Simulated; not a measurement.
Input:

ZnO:
```cif
data_O2Zn2
_chemical_formula_sum 'Zn2 O2'
_space_group_name_H-M_alt 'P 1'
_space_group_IT_number 1
_cell_length_a 3.23490
_cell_length_b 3.23490
_cell_length_c 5.21190
_cell_angle_alpha 90.000
_cell_angle_beta 90.000
_cell_angle_gamma 120.000
loop_
_space_group_symop_operation_xyz
  'x, y, z'
loop_
_atom_site_label
_atom_site_type_symbol
_atom_site_fract_x
_atom_site_fract_y
_atom_site_fract_z
_atom_site_occupancy
Zn1 Zn 0.66667 0.33333 0.00238 1
Zn2 Zn 0.33333 0.66667 0.50238 1
O1 O 0.66667 0.33333 0.62282 1
O2 O 0.33333 0.66667 0.12282 1
```

This is the r²SCAN-relaxed structure.

Question: All from r²SCAN in a plane-wave PAW code, unless another level is named. Estimate the Bader charges.

Answer: Zn +1.28, O -1.28 e.

Question: Next, the electronic dielectric constant ε∞ (DFPT)?

Answer: 4.35 (xx = yy), 4.41 (zz).

Space group P6_3mc (wurtzite). Symmetry was held in the r²SCAN relaxation; phonons on a q-mesh show no instability.

Potentials: the later of the program's two PAW sets.
